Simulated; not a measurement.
SiOs:
```xyz
8
Lattice="4.7578 0.0000 0.0000 0.0000 4.7578 0.0000 0.0000 0.0000 4.7578" Properties=species:S:1:pos:R:3 pbc="T T T"
Si     0.7825     1.5964     3.1614
Si     1.5964     3.1614     0.7825
Si     3.1614     0.7825     1.5964
Si     3.9754     3.9754     3.9754
Os     4.1698     2.9669     1.7909
Os     2.9669     1.7909     4.1698
Os     1.7909     4.1698     2.9669
Os     0.5880     0.5880     0.5880
```

Relaxed with r²SCAN. Special points in fractions of this cell's reciprocal vectors: Γ (0.000, 0.000, 0.000); X (0.000, 0.500, 0.000); M (0.500, 0.500, 0.000); R (0.500, 0.500, 0.500); X1 (0.500, 0.000, 0.000).

Problem. List the band energies nearest the valence-band maximum at these points for the unnamed program at the r²SCAN level (PAW).

Solution. In eV from the valence-band maximum; about four levels below and three above (degenerate sets whole), none deeper than 8.9 eV; points with the same levels are listed once.

| k | below | above |
|---|---|---|
| Γ | -0.69 -0.69 -0.69 -0.21 -0.21 | 1.59 1.59 1.59 |
| X | -1.02 -1.02 -0.21 -0.21 | 0.68 0.68 2.63 2.63 |
| M | -2.09 -2.09 -0.94 -0.94 | 1.39 1.39 1.95 1.95 |
| R | -1.24 -1.24 -1.24 -1.24 | 1.14 1.14 1.14 1.14 |

Space group P2_13. The first step of the workflow began from a Materials Project structure, measured or hypothetical; the Crystallography Open Database files this formula in space group No. 198, but the cells were not matched. Its standing as an ambient phase is unchecked. The r²SCAN relaxation kept the symmetry of its start; its stability against distortions is not shown here. The run is not spin-polarised. Scalar-relativistic: spin–orbit coupling is off unless named, which matters more the heavier the elements.

Potentials: the later of the program's two PAW sets.
